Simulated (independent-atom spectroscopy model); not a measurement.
**Neutron scattering length density of PrScO₃**

Material: PrScO₃, density 5.894 g/cm³ (from a DFT-relaxed cell). Computed from tabulated neutron scattering lengths and cross sections; absorption goes as the wavelength, and magnetic scattering is left out.

Wavelength 1 Å.

```
Scattering length density                                : 5.17 × 10⁻⁶ Å⁻²
Critical q                                               : 0.0161 Å⁻¹
Absorption coefficient                                   : 0.329 cm⁻¹
Incoherent coefficient                                   : 0.0685 cm⁻¹
N × coherent cross section (no crystal structure)        : 0.521 cm⁻¹
1/e length, absorption and incoherent                    : 25.1 mm
X-ray scattering length density at Cu Kα (rₑNΣf₁, Henke) : 43.6 × 10⁻⁶ Å⁻²
```
